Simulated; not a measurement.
The relaxed structure here is a generated cell of ZnCu: the first start was made by a random draw of sites in a space group, and the end was not matched to a known phase here, so it may be hypothetical. Known forms of ZnCu include space group No. 221.

A relaxed structure of ZnCu. Space group Imma (No. 74). The numbers are results of PBEsol (plane waves to 420 eV, PAW, scalar-relativistic), not measurements.

```xyz
8
Lattice="-2.3802 2.4317 4.4921 2.3802 -2.4317 4.4921 2.3802 2.4317 -4.4921" Properties=species:S:1:pos:R:3 pbc="T T T"
Cu     2.3802     1.2159     2.4129
Cu     0.0000     1.2159     2.0793
Cu     0.0000     2.4317     0.0000
Cu     0.0000     0.0000     0.0000
Zn     1.1901     1.2159    -2.2461
Zn     1.1901    -1.2159     2.2461
Zn     2.3802     1.2159     0.0416
Zn     0.0000     1.2159     4.4505
```

| Item | Value |
|---|---|
| Volume per atom | 13.00 Å³ |
| Density | 8.24 g/cm³ |
| Band gap | no gap (metallic) |
| Density of states at the Fermi level | about 0.17 states/eV/atom (0.05 eV Fermi–Dirac broadening, 14×14×14 k-mesh) |
| Shortest distances | Cu–Zn 2.37 Å; Zn–Zn 2.38 Å; Cu–Cu 2.40 Å |
| k-mesh | 14×14×14 |

Band energies at high-symmetry points (eV from the Fermi level; labels of this space group; no spin-orbit coupling), from −5 eV up to 4.8 eV:

```tsv
point	energies
Γ	-4.28 -4.04 -4.02 -3.96 -3.93 -3.92 -3.78 -3.51 -3.38 -3.30 -3.30 -2.89 -2.87 -2.61 -2.46 -2.35 -2.33 -2.33 -2.11 -1.83 -1.57 -1.41 -0.77 -0.32 0.19 0.58 0.62 0.82 0.96 4.28 4.44
X	-4.89 -4.31 -4.29 -4.27 -4.26 -3.99 -3.91 -3.73 -3.70 -3.59 -3.14 -2.85 -2.70 -2.66 -2.63 -2.57 -2.39 -2.31 -2.22 -2.20 -2.12 -1.39 -1.02 -0.61 3.37 3.48 4.02 4.22
F2	-4.52 -4.27 -3.92 -3.84 -3.82 -3.74 -3.58 -3.55 -3.51 -3.36 -3.06 -2.94 -2.67 -2.62 -2.59 -2.41 -2.38 -2.34 -2.16 -2.03 -0.98 -0.88 1.31 1.33 1.87 2.00 2.32 2.48 4.00
Σ0	-4.52 -4.27 -3.92 -3.84 -3.82 -3.74 -3.58 -3.55 -3.51 -3.36 -3.06 -2.94 -2.67 -2.62 -2.59 -2.41 -2.38 -2.34 -2.16 -2.03 -0.98 -0.88 1.31 1.33 1.87 2.00 2.32 2.48 4.00
Y0	-4.38 -4.17 -4.03 -3.93 -3.91 -3.79 -3.67 -3.58 -3.38 -3.29 -3.00 -2.90 -2.75 -2.64 -2.58 -2.38 -2.35 -2.30 -2.20 -2.15 -1.19 -0.98 1.44 1.52 2.48 2.56 2.56 2.98 3.40
U0	-4.38 -4.17 -4.03 -3.93 -3.91 -3.79 -3.67 -3.58 -3.38 -3.29 -3.00 -2.90 -2.75 -2.64 -2.58 -2.38 -2.35 -2.30 -2.20 -2.15 -1.19 -0.98 1.44 1.52 2.48 2.56 2.56 2.98 3.40
R	-4.46 -4.41 -3.97 -3.85 -3.84 -3.59 -3.54 -3.52 -3.44 -3.11 -3.03 -3.00 -2.59 -2.59 -2.56 -2.38 -2.32 -2.19 -2.18 -1.93 -1.87 -0.91 -0.60 0.47 1.17 1.96 2.49 4.21 4.35
W	-4.02 -4.02 -3.69 -3.69 -3.62 -3.62 -3.53 -3.53 -3.02 -3.02 -2.93 -2.93 -2.82 -2.82 -2.62 -2.62 -2.53 -2.53 -2.25 -2.25 -1.06 -1.06 -0.66 -0.66
```

No spin polarisation in the result.

The run could not lose the symmetry of its start: the end is stationary, and may be a saddle point rather than a minimum.
